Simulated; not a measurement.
InAs (wurtzite, P6_3mc) under volume change, r²SCAN in a plane-wave PAW code, shape and atoms relaxed at each volume.

| V (Å³/atom) | E − E(relaxed) (meV/atom) | P (GPa) | gap on the k-mesh (eV) |
|---|---|---|---|
| 25.928 | 49.4 | 6.75 | 0.65 |
| 26.782 | … | … | … |
| 27.637 | 4.9 | 1.88 | 0.30 |
| 28.492 | 0.0 | 0.00 | 0.14 |
| 29.347 | 4.3 | -1.53 | 0.00 |
| 30.201 | 16.2 | -2.87 | 0.00 |
| 31.056 | … | … | … |

### Question
Complete the blanks.

### Answer

- 31.056, E − E(relaxed) (meV/atom): 34.6
- 31.056, P (GPa): -4.00
- 31.056, gap on the k-mesh (eV): 0.00
- 26.782, E − E(relaxed) (meV/atom): 20.7
- 26.782, P (GPa): 4.11
- 26.782, gap on the k-mesh (eV): 0.47

### Question
What does a third-order Birch–Murnaghan fit give for V₀, B₀ and B′?

### Answer
V₀ = 28.50 Å³/atom, B₀ = 56.9 GPa, B′ = 4.7.

The workflow started from a Materials Project entry (that database holds measured and hypothetical structures alike); the Crystallography Open Database copy checked does not list it. It is not the phase usual at ambient conditions (space group No. 216). The r²SCAN relaxation kept the symmetry of its start; its stability against distortions is not shown here. Spin–orbit coupling is left out wherever it is not named.

Potentials: the later of the program's two PAW sets.
